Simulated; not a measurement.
LaN (rock salt, space group No. 225) under volume change, plane-wave PAW r²SCAN, scaled uniformly.

```csv
V (Å³/atom),E − E(relaxed) (meV/atom),P (GPa)
16.984,72.7,14.65
17.543,?,?
18.103,?,?
18.663,0.0,0.01
19.223,6.5,-3.65
19.783,24.9,-6.77
20.343,53.3,-9.44
```

Question: Fill in the missing entries.

Answer: 
- 17.543, E − E(relaxed) (meV/atom): 30.8
- 17.543, P (GPa): 9.30
- 18.103, E − E(relaxed) (meV/atom): 7.3
- 18.103, P (GPa): 4.29

Question: What does a third-order Birch–Murnaghan fit give for V₀, B₀ and B′?

Answer: V₀ = 18.67 Å³/atom, B₀ = 130 GPa, B′ = 3.7.

Space group Fm-3m (rock salt). The start of the workflow was typed in or built on a structure type; the Crystallography Open Database files this formula in space group No. 225, but the cells were not matched. Its standing as an ambient phase is unchecked. The cell was relaxed with r²SCAN under the symmetry of its start; whether a distortion lowers the energy is not shown. Spin–orbit coupling is left out wherever it is not named.

Potentials: the earlier of the program's two PAW sets.
